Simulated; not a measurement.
AlSiSnN:
```yaml
crystal:
  lattice:
    - [1.88670, 1.08929, 6.16502]
    - [-1.88670, 1.08929, 6.16502]
    - [0.00000, -2.17857, 6.16502]
  atoms:
    - { symbol: Al, position: [0.98450, 0.98450, 0.98450] }
    - { symbol: N, position: [0.88164, 0.88164, 0.88164] }
    - { symbol: Sn, position: [0.51139, 0.51139, 0.51139] }
    - { symbol: Si, position: [0.37243, 0.37243, 0.37243] }
```

Relaxed with r²SCAN. Special points in fractions of this cell's reciprocal vectors: Γ (0.000, 0.000, 0.000); T (0.500, 0.500, 0.500); H2 (0.813, 0.187, 0.500); H0 (0.500, -0.187, 0.187); L (0.500, 0.000, 0.000); S0 (0.344, -0.344, 0.000); S2 (0.656, 0.000, 0.344); F (0.500, 0.000, 0.500).

Task: List the band energies nearest the Fermi level at these points for r²SCAN in a plane-wave PAW code.

Result: In eV from the Fermi level; about four levels below and three above (degenerate sets whole), none deeper than 8.9 eV; points with the same levels are listed once.

| k | below | above |
|---|---|---|
| Γ | -3.63 -3.63 -2.79 -1.94 | 1.20 1.20 4.19 4.19 |
| T | -4.42 -3.62 -3.62 -0.52 | 0.96 0.96 2.55 |
| H2 | -5.45 -3.69 -3.20 -2.39 | 1.72 2.21 2.56 |
| L | -4.65 -4.61 -3.91 -0.62 | 0.76 2.38 3.07 |
| S0 | -5.59 -3.63 -3.35 -2.42 | 1.78 2.14 2.95 |
| F | -3.67 -2.07 -0.50 -0.35 | 1.46 2.92 4.47 |

Space group R3m. The start of the workflow was typed in or built on a structure type; neither database checked (COD, Materials Project) lists it. Its standing as an ambient phase is unchecked. Symmetry was held in the r²SCAN relaxation; its stability against distortions is not shown here. Its formation energy is positive at this level, so the cell may be metastable or incomplete. Scalar-relativistic: spin–orbit coupling is off unless named, which matters more the heavier the elements.

Potentials: the earlier of the program's two PAW sets. The files were generated under PBE; for other functionals the program regenerates the frozen cores, and for LDA and PBEsol the local potential too.
